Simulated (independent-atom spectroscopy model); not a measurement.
Calculated for a thin film: kinematic factor at the mean atomic weight, Rutherford cross section in the laboratory frame with L'Ecuyer screening, area = atoms × cross section. Energy loss, isotope splitting and nuclear resonances are left out, resolution is ideal, and atoms about as light as the ion give no peak. Conditions: 2.3 MeV ⁴He ions, scattering angle 160°.

Task: Which composition gives this spectrum?

| energy (keV) | relative intensity |
| --- | --- |
| 1288 | 5.6 |
| 1767 | 8.4 |
| 2090 | 100.0 |

In this model the signal per atom, relative to the largest, is 0.0376 for the peak at 1288, 0.167 for the peak at 1767, 1.00 for the peak at 2090.

A. Dy₂AlCo₃
B. Dy₂AlCo₂
C. Dy₂Al₃Co
D. DyAlCo₄

Result: C. Assignments: 1288 Al, 1767 Co, 2090 Dy. Intensity over signal per atom gives Al 5.6/0.0376 ≈ 150, Co 8.4/0.167 ≈ 50, Dy 100.0/1.00 ≈ 100, in the ratio 3 : 1 : 2.
